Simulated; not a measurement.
Relaxed-ion elastic tensor of Nb₃Ir (Cu3Au type, Pm-3m) in GPa (Voigt order), the unnamed program at the PBEsol level (PAW); density 11.71 g/cm³, 16.69 Å³ per atom.

```
133  267  267  0.0  0.0  0.0
267  133  267  0.0  0.0  0.0
267  267  133  0.0  0.0  0.0
0.0  0.0  0.0  5.7  0.0  0.0
0.0  0.0  0.0  0.0  5.7  0.0
0.0  0.0  0.0  0.0  0.0  5.7
```

Q: Is the crystal mechanically stable?

A: No: the smallest eigenvalue of C is -135 GPa.

A made-up cell: these elements were put on the sites of a structure type; neither database checked (COD, Materials Project) lists it. COD files the formula under space group No. 223. Whether it is the stable phase at ambient conditions was not checked. Symmetry was held in the PBEsol relaxation. At this level the phase is mechanically unstable. The run is not spin-polarised. As this level gives no gap, shear constants depend on the k-mesh and smearing (Fermi–Dirac, 0.1 eV here). Spin–orbit coupling is left out wherever it is not named.

Potentials: the earlier of the program's two PAW sets. The files were generated under PBE; for other functionals the program regenerates the frozen cores, and for LDA and PBEsol the local potential too.
